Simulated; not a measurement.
Calculated electric field gradients for Na₂ZnSi₂O₆

The cell is a computed structure from the Materials Project (it need not be an observed phase), atoms as given.

Space group Fdd2 (No. 43); a = 7.0753, b = 21.2936, c = 7.3979 Å.

```
site  Wyckoff  site symmetry       x       y       z
  Na      16b              1  0.2313  0.4221  0.4751
  Zn       8a            ..2  0.5000  0.5000  0.2489
  Si      16b              1  0.7128  0.4170  0.5236
 O11      16b              1  0.7776  0.4829  0.6053
 O15      16b              1  0.9018  0.8807  0.9414
 O19      16b              1  0.5452  0.4213  0.3780
```

One atom of each set is listed; the run and its k-mesh use a cell of 22 atoms with edges of 11.27, 5.12, 11.22 Å.

All values are calculated (DFT, r2SCAN, plane waves and PAW, scalar-relativistic, 500 eV cutoff, Γ-centred 5×5×5 k-points, Fermi–Dirac smearing 0.02 eV), not measured.

Conventions: |V_zz| ≥ |V_yy| ≥ |V_xx|, η = (V_xx − V_yy)/V_zz, C_Q = eQV_zz/h.

23Na: I = 3/2, Q = 104.0 mb; ⁶⁷Zn: I = 5/2, Q = 122.0 mb; ¹⁷O: I = 5/2, Q = -25.58 mb. Quadrupole moments are those of Pyykkö's year-2017 table.

| site | atoms | first shell | V_xx, V_yy, V_zz (10²¹ V/m²) | η | C_Q (MHz) |
| --- | --- | --- | --- | --- | --- |
| Na | 4 | 5 O at 2.24–2.50 Å | 0.16, 1.02, -1.17 | 0.73 | -2.94 |
| Zn | 2 | 4 O at 1.93–1.95 Å | -0.46, -1.86, 2.32 | 0.61 | 6.84 |
| Si | 4 | 4 O at 1.60–1.66 Å | 0.43, 2.99, -3.42 | 0.75 | – |
| O11 | 4 | 1 Si at 1.60 Å, 1 Zn at 1.93 Å, angle 127°; also 2 Na at 2.24–3.04 Å | -1.77, -4.10, 5.87 | 0.40 | -3.63 |
| O15 | 4 | 2 Si at 1.66 Å, angle 140°; also 2 Na at 2.45–2.50 Å | -2.45, -5.63, 8.08 | 0.39 | -5.00 |
| O19 | 4 | 1 Si at 1.60 Å, 1 Zn at 1.95 Å, angle 120°; also 3 Na at 2.33–3.26 Å | -0.96, -4.42, 5.37 | 0.64 | -3.32 |

At Na V_zz points along its shortest bond, to O (within 12°).

Si has no stable isotope with a ground-state quadrupole moment in the table, so no C_Q is given.

With these PAW files V_zz is typically within 2 to 3 % of all-electron values, but misses above 10 % occur on Zn.

Hardware: 1 thread of Arm Neoverse V1 (aarch64; 8 cores open to the job, memory cap 2.5 GiB, no GPU), a shared host with a load of 0.4 a core. Wall time 4 min, CPU time 4 min, peak memory 1.3 GiB.
